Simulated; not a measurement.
A starting guess for SiMo₃:

```xyz
4
Lattice="0.0000 3.3416 3.3416 3.3416 0.0000 3.3416 3.3416 3.3416 0.0000" Properties=species:S:1:pos:R:3 pbc="T T T"
Si     0.0000     0.0000     0.0000
Mo     3.3416     3.3416     3.3416
Mo     1.6708     1.6708     1.6708
Mo     5.0124     5.0124     5.0124
```

Task: What pressure does DFT-r²SCAN with PAW potentials find here?

Result: -36.1 GPa.

Task: Cell and atoms are relaxed under the start's symmetry. What changes?

Result: The volume shrinks by 21.2 % and the energy changes by -554 meV/atom; space group Fm-3m. Structure at the end of this first relaxation, on a coarse k-mesh:
```xyz
4
Lattice="0.0000 3.0862 3.0862 3.0862 0.0000 3.0862 3.0862 3.0862 0.0000" Properties=species:S:1:pos:R:3 pbc="T T T"
Si     0.0000     0.0000     0.0000
Mo     3.0862     3.0862     3.0862
Mo     1.5431     1.5431     1.5431
Mo     4.6292     4.6292     4.6292
```

The cell is a constructed one: a structure type filled with these elements; neither database checked (COD, Materials Project) lists it. COD files the formula under space group No. 223. Its standing as an ambient phase is unchecked. The cell was relaxed with r²SCAN under the symmetry of its start; whether a distortion lowers the energy is not shown. No spin polarisation was allowed.

Potentials: the earlier of the program's two PAW sets. The files were generated under PBE; for other functionals the program regenerates the frozen cores, and for LDA and PBEsol the local potential too.
